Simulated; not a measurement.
According to r²SCAN (plane waves, PAW), NbSnS in the tetragonal phase (P4/nmm; Nb on 2c, Sn on 2a, S on 2c) relaxes to a = 3.873 Å, c = 7.729 Å. Its formation energy from the elements is -257 meV/atom, with no fitted shifts.

Electronic character: metallic (no gap). The magnetic state found is ferromagnetic. The net moment is 0.06 μB per atom.

The start of the workflow was typed in or built on a structure type; neither database checked (COD, Materials Project) lists it. Whether it is the stable phase at ambient conditions was not checked. The cell was relaxed with r²SCAN under the symmetry of its start; whether a distortion lowers the energy is not shown. The final state is ferromagnetic, chosen from 3 collinear starts compared on coarse meshes (ties went to the first, and starts can fall back to one state), not a proven ground state. Other orbital occupations within this spin state were not tried. No Hubbard U is applied. The references are the lowest solids computed at this level, not always the standard phases. Scalar-relativistic: spin–orbit coupling is off unless named, which matters more the heavier the elements.

Potentials: the earlier of the program's two PAW sets. The files were generated under PBE; for other functionals the program regenerates the frozen cores, and for LDA and PBEsol the local potential too.
